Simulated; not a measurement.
Values for one crystal, relaxed and computed with PBEsol (plane waves, PAW); other levels are named.

```yaml
volume_per_atom: 12.01 Å³
band_gap: 0.18 eV (indirect)
Bulk modulus (Birch–Murnaghan fit): 1090 kbar
smallest_direct_gap_on_the_standard_path: 0.28 eV
electron_effective_mass: 1.1 mₑ (isotropic)
Formation energy from the elements (no fitted shifts): -1.18 eV/atom
Electronic dielectric constant ε∞ (DFPT): 15.3 (xx = yy), 13.5 (zz)
```

Question: Pick the material that matches.
A. CaO, zinc blende
B. ZrO2, P2_1/c (Zr on 4e, O on 4e, O on 4e)
C. LiNbO3, R-3c (Li on 6a, Nb on 6b, O on 18e)
D. FeBiO3, R-3 (Bi on 6c, Fe on 3a, Fe on 3b, O on 18f)

Answer: D, FeBiO3, R-3 (Bi on 6c, Fe on 3a, Fe on 3b, O on 18f)

The start of the workflow was typed in or built on a structure type; neither database checked (COD, Materials Project) lists it. It is not the phase usual at ambient conditions (space group No. 161). The PBEsol relaxation kept the symmetry of its start, as lowered by the spin order; its stability against distortions is not shown here. Spin order of the final state: antiferromagnetic, chosen from 5 collinear starts compared on coarse meshes (ties went to the first, and starts can fall back to one state), not a proven ground state. No Hubbard U is applied. The references are the lowest solids computed at this level, not always the standard phases (solids in place of the gases). Spin–orbit coupling is left out wherever it is not named.

Potentials: the earlier of the program's two PAW sets. The files were generated under PBE; for other functionals the program regenerates the frozen cores, and for LDA and PBEsol the local potential too.
